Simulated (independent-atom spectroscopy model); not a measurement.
# Ca₃GdAl₈: ion backscattering

Material: Ca₃GdAl₈, density 3.198 g/cm³ (from a DFT-relaxed cell). Calculated for a thin film: kinematic factor at the mean atomic weight, Rutherford cross section in the laboratory frame with L'Ecuyer screening, area = atoms × cross section. Energy loss, isotope splitting and nuclear resonances are left out, resolution is ideal, and atoms about as light as the ion give no peak.

Input settings:

```yaml
task: "rbs"
elements: ["Ca", "Gd", "Al"]
counts: [3, 1, 8]
density: 3.198   # g/cm^3
ion: "He"
ion_energy: 1.0   # MeV
scattering_angle: 170   # deg
```

Conditions: 1 MeV ⁴He ions, scattering angle 170°.

```
energy (keV)  assignment  relative intensity  kinematic factor  cross section (b/sr)
         553          Al                32.4            0.5525                 0.848
         672          Ca                29.3            0.6718                  2.05
         904          Gd               100.0            0.9039                  21.0
```

Question: How do the shares of the listed intensity compare with the atomic fractions?

Answer: Gd: 61.8 % of the intensity, 8.3 % of the atoms; Al: 20.0 % of the intensity, 66.7 % of the atoms; Ca: 18.1 % of the intensity, 25.0 % of the atoms. The Rutherford cross section grows roughly as Z².
